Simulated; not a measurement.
ZrSe2:
```xyz
3
Lattice="3.7975 0.0000 0.0000 -1.8987 3.2887 0.0000 0.0000 0.0000 6.2619" Properties=species:S:1:pos:R:3 pbc="T T T"
Zr     0.0000     0.0000     0.0000
Se     0.0000     2.1925     1.5640
Se     1.8987     1.0962     4.6979
```

Relaxed with r²SCAN+D4. Special points in fractions of this cell's reciprocal vectors: Γ (0.000, 0.000, 0.000); M (0.500, 0.000, 0.000); K (0.333, 0.333, 0.000); A (0.000, 0.000, 0.500); L (0.500, 0.000, 0.500); H (0.333, 0.333, 0.500).

### Question
List the band energies nearest the valence-band maximum at these points for DFT-r²SCAN+D4 with spin–orbit coupling with PAW potentials.

### Answer
In eV from the valence-band maximum; about four levels below and three above (degenerate sets whole), none deeper than 8.9 eV; points with the same levels are listed once.

```csv
k,below,above
Γ,-0.01 -0.01 0.00 0.00,1.26 1.26 1.26 1.26
M,-2.27 -2.27 -1.45 -1.45,0.75 0.75 2.77 2.77
K,-2.43 -2.43 -1.90 -1.90,1.98 1.98 2.76 2.76
A,-0.45 -0.45 -0.16 -0.16,1.23 1.23 1.24 1.24
L,-1.31 -1.31 -1.01 -1.01,0.56 0.56 2.76 2.76
H,-2.19 -2.19 -2.15 -2.15,2.03 2.03 2.40 2.40
```

Space group P-3m1 (CdI2 type). Symmetry was held in the r²SCAN+D4 relaxation; phonons on a q-mesh show no instability. The run is not spin-polarised.

Potentials: the later of the program's two PAW sets.
